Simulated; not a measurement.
## Relaxation of PaTe (PtS-type structure), step by step

Method: LDA, scalar-relativistic; collinear spin; PAW, 420 eV, 4×4×4 k-mesh, Gaussian smearing of 0.05 eV; PAW files: the program's generated set soft_2.

This is a trial structure: such lanthanide and actinide compounds mostly take the rock-salt structure.

```yaml
crystal:
  lattice:
    - [5.3200432406, 0.0, 0.0]
    - [0.0, 5.3200432406, 0.0]
    - [0.0, 0.0, 6.6234663019]
  atoms:
    - { symbol: Pa, position: [0.0, 0.5, 0.0], spin: 1.63 }
    - { symbol: Pa, position: [0.5, 0.0, 0.5], spin: 1.63 }
    - { symbol: Te, position: [0.0, 0.0, 0.25] }
    - { symbol: Te, position: [0.0, 0.0, 0.75] }
basis:
  ecutwfc: 420
  ecutrho_ratio: 4
kpoints:
  mp_grid: { grid: [4, 4, 4] }
hamiltonian:
  xc: lda
scf:
  occupations: { method: gaussian, width: 0.05 }
  lower_state_search: "off"
output:
  forces: true
  stress: true
  eigenvalues: true
  populations: true
magnetization:
  spin_polarized: true
relax:
  f_tol: 0.04
  max_steps: 40
  cell: { stress_tol: 0.4, fix: [volume] }
checkpoint:
  read: start.run
```

Launched as:
```sh
dft run input.yaml --threads 4 --pin off --max-ram 4096MiB --backend cpu --events-out ev --progress --plain --runs-dir out
```

Positions (Å) and forces (eV/Å) at the first step:

```xyz
4
Lattice="5.320 0.000 0.000 0.000 5.320 0.000 0.000 0.000 6.623" Properties=species:S:1:pos:R:3:forces:R:3 pbc="T T T"
Pa    0.000    2.660    0.000    0.000    0.000    0.000
Pa    2.660    0.000    3.312    0.000    0.000    0.000
Te    0.000    0.000    1.656    0.000    0.000    0.000
Te    0.000    0.000    4.968    0.000    0.000    0.000
```

Where does the relaxation end?

After 10 further evaluations the energy is 227.3 meV/atom lower and the largest force component 0.000 eV/Å; space group P4_2/mmc. The volume was held, and the pressure there is -7.0 GPa, so this isn't the equilibrium cell.
```xyz
4
Lattice="4.622 0.000 0.000 0.000 4.622 0.000 0.000 0.000 8.776" Properties=species:S:1:pos:R:3 pbc="T T T"
Pa    0.000    2.311    0.000
Pa    2.311    0.000    4.388
Te    0.000    0.000    2.194
Te    0.000    0.000    6.582
```

The course:

| step | E − E(end) (meV/atom) | largest force component (eV/Å) | P (GPa) | a (Å) | b (Å) | c (Å) | accepted |
| --- | --- | --- | --- | --- | --- | --- | --- |
| 1 | 227.26 | 0.000 | -4.85 | 5.320 | 5.320 | 6.623 | yes |
| 2 | 146.60 | 0.000 | -4.92 | 5.193 | 5.193 | 6.950 | yes |
| 3 | 91.76 | 0.000 | -5.08 | 5.073 | 5.073 | 7.284 | yes |
| 4 | 54.92 | 0.000 | -5.36 | 4.955 | 4.955 | 7.635 | yes |
| 5 | 31.19 | 0.000 | -5.92 | 4.843 | 4.843 | 7.992 | yes |
| 6 | 25.85 | 0.000 | -6.85 | 4.737 | 4.737 | 8.356 | yes |
| 7 | 24.75 | 0.000 | -6.48 | 4.771 | 4.771 | 8.237 | yes |
| 8 | 11.67 | 0.000 | -6.03 | 4.771 | 4.771 | 8.237 | yes |
| 9 | 4.33 | 0.000 | -6.35 | 4.716 | 4.716 | 8.429 | yes |
| 10 | 0.01 | 0.000 | -6.97 | 4.622 | 4.622 | 8.776 | yes |
| 11 | 0.00 | 0.000 | -6.97 | 4.622 | 4.622 | 8.776 | yes |

Late in the path the plane-wave basis is renewed for the changed cell, which shifts energy and pressure at the same geometry (Pulay error), so rows before the renewal hold an offset.

The run read the state of its open shells from an earlier run, which isn't shown.

Step 7 in full:

```xyz
4
Lattice="4.771 0.000 0.000 0.000 4.771 0.000 0.000 0.000 8.237" Properties=species:S:1:pos:R:3:forces:R:3 pbc="T T T"
Pa    0.000    2.385    0.000    0.000    0.000    0.000
Pa    2.385    0.000    4.118    0.000    0.000    0.000
Te    0.000    0.000    2.059    0.000    0.000    0.000
Te    0.000    0.000    6.178    0.000    0.000    0.000
```

Cost: 2.1 min on 4 threads of Arm Neoverse N1, with other jobs on the host, peak memory 0.69 GiB.

These numbers lack spin–orbit coupling. No antiparallel order was tried. The k-mesh is coarse, so small energy differences aren't converged.
